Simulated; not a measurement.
An input:

Input:
```yaml
crystal:
  lattice:
    - [2.0103719453, -4.7977885001, 0.0]
    - [2.0103719453, 4.7977885001, 0.0]
    - [0.0, 0.0, 4.415890726]
  atoms:
    - { symbol: Te, position: [0.6387760523, 0.3612239477, 0.25] }
    - { symbol: Mo, position: [0.9338043611, 0.0661956389, 0.25] }
    - { symbol: Te, position: [0.3612239477, 0.6387760523, 0.75] }
    - { symbol: Mo, position: [0.0661956389, 0.9338043611, 0.75] }
kpoints:
  mp_grid: { grid: [11, 11, 9] }
hamiltonian:
  xc: r2scan
  pseudopotentials: { paw: { folder: ./paw }, kind: paw }
scf:
  occupations: { method: gaussian, width: 0.05 }
relax:
  f_tol: 0.002
  max_steps: 60
  cell: { stress_tol: 0.008 }
output: { eigenvalues: true }
```

Task: How many symmetry operations and irreducible k-points will the run report?

Result: 8 operations, 180 of 1089 k-points.

Task: With a cutoff of 500 eV, how many plane waves at Γ?

Result: 2155.

It took roughly 6 core-minutes on shared server cores.

Space group Cmcm. The start of the workflow was typed in or built on a structure type; neither database checked (COD, Materials Project) lists it. Its standing as an ambient phase is unchecked. Symmetry was held in the r²SCAN relaxation; its stability against distortions is not shown here. No spin polarisation was allowed. Its formation energy is positive at this level, so the cell may be metastable or incomplete. Scalar-relativistic: spin–orbit coupling is off unless named, which matters more the heavier the elements.

Potentials: the earlier of the program's two PAW sets. The files were generated under PBE; for other functionals the program regenerates the frozen cores, and for LDA and PBEsol the local potential too.

The program is a plane-wave DFT code.
